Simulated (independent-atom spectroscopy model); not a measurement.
# X-ray reflectivity of SiC / InSb / Ti / GaAs

Simulated: specular X-ray reflectivity by Parratt recursion with Névot-Croce roughness and Henke factors; no beam divergence or background; θ is the grazing angle of incidence, not 2θ. Photon energy 8047.8 eV; layers from the top.

```csv
layer,density (g/cm³),thickness (nm),roughness of its top (nm)
SiC,3.16,33.4,0.91
InSb,5.02,2,0.67
Ti,4.37,17.5,0.67
GaAs,5.32,substrate,0.97
```

```
θ (°)  log₁₀ R
 0.07     0.00
 0.09    -0.01
 0.11    -0.01
 0.13    -0.01
 0.15    -0.01
 0.17    -0.01
 0.19    -0.02
 0.21    -0.02
 0.23    -0.03
 0.25    -0.05
 0.27    -0.30
 0.29    -0.39
 0.31    -0.98
 0.33    -1.68
 0.35    -1.48
 0.37    -1.22
 0.39    -1.58
 0.41    -2.05
 0.43    -2.25
 0.45    -2.31
 0.47    -2.01
 0.49    -1.94
 0.51    -2.25
 0.53    -3.06
 0.55    -2.83
 0.57    -2.52
 0.59    -2.54
 0.61    -2.66
 0.63    -2.82
 0.65    -3.23
 0.67    -3.68
 0.69    -3.08
 0.71    -2.84
 0.73    -2.94
 0.75    -3.34
 0.77    -3.95
 0.79    -3.81
 0.81    -3.57
 0.83    -3.44
 0.85    -3.38
 0.87    -3.51
 0.89    -3.98
 0.91    -4.98
 0.93    -3.99
 0.95    -3.68
 0.97    -3.70
 0.99    -3.96
 1.01    -4.41
 1.03    -4.89
 1.05    -4.72
```

The reflectivity stays below one half from 0.27° on. Away from its ends the grid shows 7 minima deeper than 0.02 in log₁₀ R, and log₁₀ R is -4.7 at 1.05°.
